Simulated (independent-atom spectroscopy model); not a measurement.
X-ray reflectivity of NiO / Be / Al / SiC

Simulated: specular X-ray reflectivity by Parratt recursion with Névot-Croce roughness and Henke factors; no beam divergence or background; θ is the grazing angle of incidence, not 2θ. Photon energy 17479.3 eV; layers from the top.

| layer | density (g/cm³) | thickness (nm) | roughness of its top (nm) |
| --- | --- | --- | --- |
| NiO | 5.99 | 12.1 | 0.35 |
| Be | 1.74 | 20.9 | 0.15 |
| Al | 2.42 | 3.99 | 0.99 |
| SiC | 3.21 | substrate | 0.12 |

```
θ (°)  log₁₀ R
 0.06    -0.01
 0.07    -0.01
 0.08    -0.02
 0.09    -0.02
  0.1    -0.06
 0.11    -0.02
 0.12    -0.04
 0.13    -0.10
 0.14    -0.13
 0.15    -0.15
 0.16    -0.19
 0.17    -0.29
 0.18    -0.47
 0.19    -0.69
  0.2    -0.92
 0.21    -1.22
 0.22    -1.74
 0.23    -2.82
 0.24    -2.40
 0.25    -1.95
 0.26    -1.79
 0.27    -1.70
 0.28    -1.64
 0.29    -1.62
  0.3    -1.67
 0.31    -1.79
 0.32    -1.97
 0.33    -2.14
 0.34    -2.31
 0.35    -2.54
 0.36    -2.99
 0.37    -4.27
 0.38    -3.47
 0.39    -2.91
  0.4    -2.73
 0.41    -2.70
 0.42    -2.66
 0.43    -2.56
 0.44    -2.46
 0.45    -2.43
 0.46    -2.50
 0.47    -2.67
 0.48    -2.92
 0.49    -3.13
  0.5    -3.24
 0.51    -3.40
 0.52    -3.82
 0.53    -5.48
 0.54    -4.08
 0.55    -3.51
```

The reflectivity stays below one half from 0.18° on. Away from its ends the grid shows 4 minima deeper than 0.02 in log₁₀ R, and log₁₀ R is -3.5 at 0.55°.
